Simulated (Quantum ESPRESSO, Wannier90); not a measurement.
## Wannier functions of MoS$_{2}$ monolayer

Cell from Materials Project (mp-1018809), symmetrised, no further relaxation. Method: PBEsol plane waves in Quantum ESPRESSO 7.5 (PseudoDojo norm-conserving files, 64 Ry, no spin polarisation, no spin-orbit coupling), Bloch states on a 12×12×1 mesh through Γ, Wannier90 4.0.1. Density: 12×12×1 mesh, cold smearing 0.01 Ry. The layer is cut from the bulk entry, unrelaxed, and repeats every 17.1 Å along c.

Input w.win:

```
num_bands = 21
num_wann = 11
exclude_bands = 1-6
num_iter = 0
conv_tol = 1.0e-6
conv_window = 4
dis_num_iter = 1000
dis_conv_tol = 1.0e-6
dis_froz_max = 2.93
write_hr = true
write_u_matrices = true
begin projections
Mo: d
S: p
end projections
begin unit_cell_cart
ang
    3.1854298692    0.0000000000    0.0000000000
   -1.5927149346    2.7586631887    0.0000000000
    0.0000000000    0.0000000000   17.1032472772
end unit_cell_cart
begin atoms_frac
Mo   0.0000000000  0.0000000000  0.0000000000
S   -0.3333333333  0.3333333333 -0.0907209966
S   -0.3333333333  0.3333333333  0.0907209966
end atoms_frac
mp_grid = 12 12 1
begin kpoints
0.0000000000 0.0000000000 0.0000000000
0.0000000000 0.0833333333 0.0000000000
0.0000000000 0.1666666667 0.0000000000
... (141 more lines: the 12x12x1 mesh through Gamma)
end kpoints
```

On the energy scale of pw.x, whose zero is arbitrary, the valence-band maximum lies at -0.15 eV. Lines of w_hr.dat (R1 R2 R3 m n Re Im, eV) for R = 0 and one of the shortest lattice vectors, rounded to 0.01 eV, lines under 0.02 eV left out; orbitals in order: Mo1 dz2, Mo1 dxz, Mo1 dyz, Mo1 dx2-y2, Mo1 dxy, S2 pz, S2 px, S2 py, S3 pz, S3 px, S3 py.

```
    0    0    0    1    1    -0.44     0.00
    0    0    0    6    1     0.64     0.00
    0    0    0    7    1    -0.59     0.00
    0    0    0    8    1     0.34     0.00
    0    0    0    9    1    -0.64     0.00
    0    0    0   10    1    -0.59     0.00
    0    0    0   11    1     0.34     0.00
    0    0    0    2    2     0.58     0.00
    0    0    0    6    2    -0.88     0.00
    0    0    0    7    2    -1.05     0.00
    0    0    0    8    2     0.94     0.00
    0    0    0    9    2    -0.88     0.00
    0    0    0   10    2     1.05     0.00
    0    0    0   11    2    -0.94     0.00
    0    0    0    3    3     0.58     0.00
    0    0    0    6    3     0.51     0.00
    0    0    0    7    3     0.94     0.00
    0    0    0    8    3     0.04     0.00
    0    0    0    9    3     0.51     0.00
    0    0    0   10    3    -0.94     0.00
    0    0    0   11    3    -0.04     0.00
    0    0    0    4    4    -0.31     0.00
    0    0    0    6    4    -0.37     0.00
    0    0    0    7    4     0.21     0.00
    0    0    0    8    4     0.88     0.00
    0    0    0    9    4     0.37     0.00
    0    0    0   10    4     0.21     0.00
    0    0    0   11    4     0.88     0.00
    0    0    0    5    5    -0.31     0.00
    0    0    0    6    5     0.63     0.00
    0    0    0    7    5     0.64     0.00
    0    0    0    8    5     0.21     0.00
    0    0    0    9    5    -0.63     0.00
    0    0    0   10    5     0.64     0.00
    0    0    0   11    5     0.21     0.00
    0    0    0    1    6     0.64     0.00
    0    0    0    2    6    -0.88     0.00
    0    0    0    3    6     0.51     0.00
    0    0    0    4    6    -0.37     0.00
    0    0    0    5    6     0.63     0.00
    0    0    0    6    6    -1.81     0.00
    0    0    0    9    6     1.06     0.00
    0    0    0    1    7    -0.59     0.00
    0    0    0    2    7    -1.05     0.00
    0    0    0    3    7     0.94     0.00
    0    0    0    4    7     0.21     0.00
    0    0    0    5    7     0.64     0.00
    0    0    0    7    7    -1.66     0.00
    0    0    0   10    7    -0.39     0.00
    0    0    0    1    8     0.34     0.00
    0    0    0    2    8     0.94     0.00
    0    0    0    3    8     0.04     0.00
    0    0    0    4    8     0.88     0.00
    0    0    0    5    8     0.21     0.00
    0    0    0    8    8    -1.66     0.00
    0    0    0   11    8    -0.39     0.00
    0    0    0    1    9    -0.64     0.00
    0    0    0    2    9    -0.88     0.00
    0    0    0    3    9     0.51     0.00
    0    0    0    4    9     0.37     0.00
    0    0    0    5    9    -0.63     0.00
    0    0    0    6    9     1.06     0.00
    0    0    0    9    9    -1.81     0.00
    0    0    0    1   10    -0.59     0.00
    0    0    0    2   10     1.05     0.00
    0    0    0    3   10    -0.94     0.00
    0    0    0    4   10     0.21     0.00
    0    0    0    5   10     0.64     0.00
    0    0    0    7   10    -0.39     0.00
    0    0    0   10   10    -1.66     0.00
    0    0    0    1   11     0.34     0.00
    0    0    0    2   11    -0.94     0.00
    0    0    0    3   11    -0.04     0.00
    0    0    0    4   11     0.88     0.00
    0    0    0    5   11     0.21     0.00
    0    0    0    8   11    -0.39     0.00
    0    0    0   11   11    -1.66     0.00
   -1   -1    0    1    1    -0.30     0.00
   -1   -1    0    4    1    -0.15     0.00
   -1   -1    0    5    1     0.40     0.00
   -1   -1    0    6    1     0.07     0.00
   -1   -1    0    8    1    -0.13     0.00
   -1   -1    0    9    1    -0.07     0.00
   -1   -1    0   11    1    -0.13     0.00
   -1   -1    0    3    2    -0.41     0.00
   -1   -1    0    7    2    -0.06     0.00
   -1   -1    0   10    2     0.06     0.00
   -1   -1    0    2    3     0.17     0.00
   -1   -1    0    3    3    -0.15     0.00
   -1   -1    0    6    3     0.03     0.00
   -1   -1    0    8    3     0.04     0.00
   -1   -1    0    9    3     0.03     0.00
   -1   -1    0   11    3    -0.04     0.00
   -1   -1    0    1    4    -0.27     0.00
   -1   -1    0    4    4     0.07     0.00
   -1   -1    0    5    4     0.58     0.00
   -1   -1    0    6    4     0.17     0.00
   -1   -1    0    8    4    -0.21     0.00
   -1   -1    0    9    4    -0.17     0.00
   -1   -1    0   11    4    -0.21     0.00
   -1   -1    0    1    5     0.33     0.00
   -1   -1    0    4    5     0.19     0.00
   -1   -1    0    5    5    -0.37     0.00
   -1   -1    0    1    6     0.07     0.00
   -1   -1    0    2    6    -0.02     0.00
   -1   -1    0    4    6    -0.09     0.00
   -1   -1    0    5    6    -0.15     0.00
   -1   -1    0    6    6    -0.22     0.00
   -1   -1    0    7    6     0.06     0.00
   -1   -1    0   11    6     0.14     0.00
   -1   -1    0    1    7     0.12     0.00
   -1   -1    0    3    7     0.04     0.00
   -1   -1    0    4    7    -0.09     0.00
   -1   -1    0    5    7    -0.15     0.00
   -1   -1    0    7    7     0.16     0.00
   -1   -1    0    8    7     0.36     0.00
   -1   -1    0    9    7     0.12     0.00
   -1   -1    0   10    7     0.11     0.00
   -1   -1    0    1    8     0.07     0.00
   -1   -1    0    2    8     0.04     0.00
   -1   -1    0    3    8    -0.03     0.00
   -1   -1    0    4    8    -0.05     0.00
   -1   -1    0    5    8    -0.09     0.00
   -1   -1    0    6    8    -0.06     0.00
   -1   -1    0    7    8     0.51     0.00
   -1   -1    0    8    8     0.66     0.00
   -1   -1    0    9    8     0.07     0.00
   -1   -1    0   10    8    -0.10     0.00
   -1   -1    0   11    8     0.05     0.00
   -1   -1    0    1    9    -0.07     0.00
   -1   -1    0    2    9    -0.02     0.00
   -1   -1    0    4    9     0.09     0.00
   -1   -1    0    5    9     0.15     0.00
   -1   -1    0    8    9    -0.14     0.00
   -1   -1    0    9    9    -0.22     0.00
   -1   -1    0   10    9    -0.06     0.00
   -1   -1    0    1   10     0.12     0.00
   -1   -1    0    3   10    -0.04     0.00
   -1   -1    0    4   10    -0.09     0.00
   -1   -1    0    5   10    -0.15     0.00
   -1   -1    0    6   10    -0.12     0.00
   -1   -1    0    7   10     0.11     0.00
   -1   -1    0   10   10     0.16     0.00
   -1   -1    0   11   10     0.36     0.00
   -1   -1    0    1   11     0.07     0.00
   -1   -1    0    2   11    -0.04     0.00
   -1   -1    0    3   11     0.03     0.00
   -1   -1    0    4   11    -0.05     0.00
   -1   -1    0    5   11    -0.09     0.00
   -1   -1    0    6   11    -0.07     0.00
   -1   -1    0    7   11    -0.10     0.00
   -1   -1    0    8   11     0.05     0.00
   -1   -1    0    9   11     0.06     0.00
   -1   -1    0   10   11     0.51     0.00
   -1   -1    0   11   11     0.66     0.00
```
